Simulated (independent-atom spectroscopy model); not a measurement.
Model calculation of the angle-resolved photoelectron peak ratio of a uniform film on a substrate, with effective attenuation lengths from TPP-2M inelastic mean free paths (nominal band gaps) corrected for elastic scattering by the single-scattering albedo, Dirac-Hartree-Slater cross sections, magic-angle geometry in the dipole approximation. Angles are from the surface normal. Film CuO (6.02 g/cm³) on GaN (6.15 g/cm³), photon energy 1486.7 eV, peaks Cu 2p3/2 (film) and Ga 2p3/2 (substrate).

Attenuation lengths: 0.954 nm for the film peak in the film, 0.703 nm for the substrate peak in the film and 0.707 nm in the substrate.

Task: The model is R = R∞·[1 − exp(−d/(L_f cos θ))]/exp(−d/(L_s cos θ)), with L_f and L_s the lengths of the film and substrate peaks in the film, and R∞ = 1.086 the ratio of the two bulk signals. How thick is the film?

```tsv
emission angle (°)	film/substrate ratio
0	1.29
10	1.32
20	1.42
30	1.63
40	2.02
45	2.34
50	2.81
55	3.54
```

Result: d = 0.63 nm. At normal emission 1 − exp(−d/L_f) = 0.483 and exp(−d/L_s) = 0.408, which gives R ≈ 1.29.
